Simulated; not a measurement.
## CdS with Sb replacing S: do the settings matter for the field gradients?

This input was run with an electronic-structure code:

```yaml
crystal:
  lattice:
    - [8.3, 0.0, 0.0]
    - [-4.15, 7.1880108514, 0.0]
    - [0.0, 0.0, 13.474]
  atoms:
    - { symbol: Cd, position: [0.1666666666, 0.3333333334, 0.0] }
    - { symbol: Cd, position: [0.1666666666, 0.3333333334, 0.5] }
    - { symbol: Cd, position: [0.1666666666, 0.8333333334, 0.0] }
    - { symbol: Cd, position: [0.1666666666, 0.8333333334, 0.5] }
    - { symbol: Cd, position: [0.6666666666, 0.3333333334, 0.0] }
    - { symbol: Cd, position: [0.6666666666, 0.3333333334, 0.5] }
    - { symbol: Cd, position: [0.6666666666, 0.8333333334, 0.0] }
    - { symbol: Cd, position: [0.6666666666, 0.8333333334, 0.5] }
    - { symbol: Cd, position: [0.3333333334, 0.1666666666, 0.25] }
    - { symbol: Cd, position: [0.3333333334, 0.1666666666, 0.75] }
    - { symbol: Cd, position: [0.3333333334, 0.6666666666, 0.25] }
    - { symbol: Cd, position: [0.3333333334, 0.6666666666, 0.75] }
    - { symbol: Cd, position: [0.8333333334, 0.1666666666, 0.25] }
    - { symbol: Cd, position: [0.8333333334, 0.1666666666, 0.75] }
    - { symbol: Cd, position: [0.8333333334, 0.6666666666, 0.25] }
    - { symbol: Cd, position: [0.8333333334, 0.6666666666, 0.75] }
    - { symbol: Sb, position: [0.1666666666, 0.3333333334, 0.1875] }
    - { symbol: S, position: [0.1666666666, 0.3333333334, 0.6875] }
    - { symbol: S, position: [0.1666666666, 0.8333333334, 0.1875] }
    - { symbol: S, position: [0.1666666666, 0.8333333334, 0.6875] }
    - { symbol: S, position: [0.6666666666, 0.3333333334, 0.1875] }
    - { symbol: S, position: [0.6666666666, 0.3333333334, 0.6875] }
    - { symbol: S, position: [0.6666666666, 0.8333333334, 0.1875] }
    - { symbol: S, position: [0.6666666666, 0.8333333334, 0.6875] }
    - { symbol: S, position: [0.3333333334, 0.1666666666, 0.4375] }
    - { symbol: S, position: [0.3333333334, 0.1666666666, 0.9375] }
    - { symbol: S, position: [0.3333333334, 0.6666666666, 0.4375] }
    - { symbol: S, position: [0.3333333334, 0.6666666666, 0.9375] }
    - { symbol: S, position: [0.8333333334, 0.1666666666, 0.4375] }
    - { symbol: S, position: [0.8333333334, 0.1666666666, 0.9375] }
    - { symbol: S, position: [0.8333333334, 0.6666666666, 0.4375] }
    - { symbol: S, position: [0.8333333334, 0.6666666666, 0.9375] }
total_charge: -2
kpoints:
  mp_grid: { grid: [3, 3, 2] }
scf:
  occupations: { method: fermi_dirac, width: 0.01 }
hamiltonian:
  xc: pbe
  pseudopotentials: { kind: paw }
output:
  forces: true
  stress: true
  populations: true
  efg:
    quadrupole_moments_barn: { Sb: -0.543, S: -0.0694 }
    contact_densities: true
```

```sh
dft run input.yaml --threads 4 --pin off --max-ram 8192MiB --backend cpu --events-out ev --progress --plain --runs-dir out
```

It converged. Of its output the block on the nuclei alone is shown, without the SCF iterations, energies, forces and stress (one atom of each set, the first 14 sets):

```
--- PAW observables at the nuclei: V_zz in 10²¹ V/m², potentials from the cell's mean, atoms counted from 1 ---
  atom   1  Cd V_zz =    -9.024618   η = 0.0000   by run symmetry: allowed
            electrostatic potential = -7704.505564 V   contact ρ = 1035928.478930 e/Å³
  atom   2  Cd V_zz =    -0.062005   η = 0.0000   by run symmetry: allowed
            electrostatic potential = -7704.250721 V   contact ρ = 1035908.694489 e/Å³
  atom   3  Cd V_zz =    -0.997938   η = 0.4616   by run symmetry: allowed
            electrostatic potential = -7704.287152 V   contact ρ = 1035908.245315 e/Å³
  atom   4  Cd V_zz =    -0.340796   η = 0.5284   by run symmetry: allowed
            electrostatic potential = -7704.237430 V   contact ρ = 1035908.202317 e/Å³
  atom   9  Cd V_zz =    -8.492691   η = 0.1205   by run symmetry: allowed
            electrostatic potential = -7704.628922 V   contact ρ = 1035926.161728 e/Å³
  atom  10  Cd V_zz =    -1.302150   η = 0.0266   by run symmetry: allowed
            electrostatic potential = -7704.192073 V   contact ρ = 1035908.946161 e/Å³
  atom  15  Cd V_zz =    +0.499570   η = 0.0000   by run symmetry: allowed
            electrostatic potential = -7704.359869 V   contact ρ = 1035906.834905 e/Å³
  atom  16  Cd V_zz =    -0.583658   η = 0.0000   by run symmetry: allowed
            electrostatic potential = -7704.150539 V   contact ρ = 1035908.960442 e/Å³
  atom  17  Sb V_zz =    +3.254188   η = 0.0000   by run symmetry: allowed   C_q = -42.7265 MHz
            electrostatic potential = -8408.049503 V   contact ρ = 1350046.245367 e/Å³
  atom  18  S  V_zz =    -0.027307   η = 0.0000   by run symmetry: allowed   C_q = +0.0458 MHz
            electrostatic potential = -1633.797974 V   contact ρ = 19767.939173 e/Å³
  atom  19  S  V_zz =    -3.275838   η = 0.2885   by run symmetry: allowed   C_q = +5.4971 MHz
            electrostatic potential = -1634.158626 V   contact ρ = 19767.272317 e/Å³
  atom  20  S  V_zz =    +0.125622   η = 0.4741   by run symmetry: allowed   C_q = -0.2108 MHz
            electrostatic potential = -1633.798741 V   contact ρ = 19767.759687 e/Å³
  atom  25  S  V_zz =    -1.504672   η = 0.0208   by run symmetry: allowed   C_q = +2.5250 MHz
            electrostatic potential = -1633.970972 V   contact ρ = 19767.687094 e/Å³
  atom  26  S  V_zz =    -1.550444   η = 0.2961   by run symmetry: allowed   C_q = +2.6018 MHz
            electrostatic potential = -1633.965098 V   contact ρ = 19767.631253 e/Å³
```

(1) Can these gradients be trusted, and how do they compare with a run on standard settings?

## Answers

(1) Only as results of these settings. Against the standard input the change is `total_charge`: -1 → -2. A site carries the number of its first atom; V_zz in 10²¹ V/m².

```
site  atom  V_zz standard  η standard  V_zz here  η here
 Cd1     1          -8.87        0.00      -9.02    0.00
 Cd3     3          -1.26        0.39      -1.00    0.46
 Cd4     4          -0.44        0.68      -0.34    0.53
 Cd9     9          -8.29        0.19      -8.49    0.12
Cd10    10          -1.50        0.01      -1.30    0.03
Cd15    15           0.88        0.00       0.50    0.00
  Sb    17           3.88        0.00       3.25    0.00
 S18    18          -0.24        0.00     -0.027    0.00
 S19    19          -3.43        0.32      -3.28    0.29
 S20    20          -0.35        0.43       0.13    0.47
 S25    25          -1.66        0.06      -1.50    0.02
 S31    31          -0.27        0.00      0.014    0.00
```

The largest change of V_zz along a kept axis is on Sb, from 3.88 to 3.25. In per cent, |V_zz| changes by +2 on Cd, -16 on Sb, -4 on S (all sites that start above 2). V_zz changes sign on Cd2 (same axis) (not in the table). On S20 the largest principal value lies along another axis in the second run, so the two V_zz can't be compared directly. The table leaves out 4 of the 16 sites, with |V_zz| up to 1.59; their tensors move by 0.20 at most along any direction. The statements above cover all sites. The changed cell holds a charge of -2 on a uniform background, so it isn't the same centre. It has an odd number of electrons and no spin polarisation, so the extra carrier is shared by both spins and spread out, where a real one carries spin and can localise. The gap no longer holds the Fermi energy in the changed run, so its gradients also hang on the k-mesh and the smearing. SCF iterations: 9 and 9.

On the reference run: The defect repeats with the cell of 32 atoms, so it feels its images: sites between two images don't show the values beside a lone defect, and zeros or small values of η there can come from the images' arrangement. Cd and S carry a gradient in the pure host already, so the values there aren't the defect's effect alone. A uniform background compensates the cell's charge. Without spin–orbit coupling (the program notes it for Cd and Sb) the gradients can shift by some per cent, and by up to a factor of two, as the program warns. With these PAW files V_zz is typically within 2 to 3 % of all-electron values, but misses above 10 % occur on Sb. With a gap of 0.1 eV on this mesh, small gradients can still move by 0.1 × 10²¹ V/m² or more as the k-mesh gets denser. The neighbours have not yet relaxed around the defect (largest force 1.2 eV/Å), so a real crystal will differ.

Of two timed runs behind this (inputs of 32 atoms), the shorter took 27 s of wall time and the longer 28 s, on 4 threads of Intel Xeon 6975P-C (Granite Rapids). The machines were shared, so the times are rough. The program was a development build.
